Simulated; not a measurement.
Sc₂CS₂:
```
CELL_PARAMETERS angstrom
      3.51037     0.00000     0.00000
     -1.75518     3.04007     0.00000
      0.00000     0.00000    37.00000
ATOMIC_POSITIONS crystal
  S  0.33333 0.66667 0.42448
  Sc 0.66667 0.33333 0.46356
  C  0.00000 0.00000 0.50000
  Sc 0.33333 0.66667 0.53644
  S  0.66667 0.33333 0.57552
```
The layer is periodic in x and y and isolated along z.

Relaxed with PBE.

Task: All from PBE in a plane-wave PAW code, unless another level is named. Give the electronic character.

Result: metallic.

Task: Give the work function.

Result: 6.84 eV.

Space group P-3m1 (M2XT2 MXene (fcc sites)-type). The layer was typed in or built on a layer type; whether it exists free-standing was not checked. Symmetry was held in the PBE relaxation; its stability against distortions is not shown here. No spin polarisation was allowed.

Potentials: the later of the program's two PAW sets.
